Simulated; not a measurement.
Infrared lines of transverse zone-centre modes from DFT-PBEsol with PAW potentials:

```
ω (cm⁻¹)  relative intensity
--------  ------------------
127                      9.2
150                      4.3
159                      8.6
254                      7.0
308                      8.6
391                      2.6
786                       50
802                      100
```

### Question
Which compound is it?
A. MgO, rock salt
B. SrMoO4, I4_1/a (Sr on 4a, Mo on 4b, O on 16f)
C. HgO, P-6m2 (Hg on 1a, O on 1f)
D. Ti3C2O2, P-3m1 (O on 2c, Ti on 2d, C on 2d, Ti on 1a)

### Answer
B, SrMoO4, I4_1/a (Sr on 4a, Mo on 4b, O on 16f)

The workflow started from a Materials Project entry (that database holds measured and hypothetical structures alike); the Crystallography Open Database files this formula in space group No. 88, but the cells were not matched. Its standing as an ambient phase is unchecked. The cell was relaxed with PBEsol under the symmetry of its start; its stability against distortions is not shown here. The run is not spin-polarised. No Hubbard U is applied.

Potentials: the later of the program's two PAW sets.
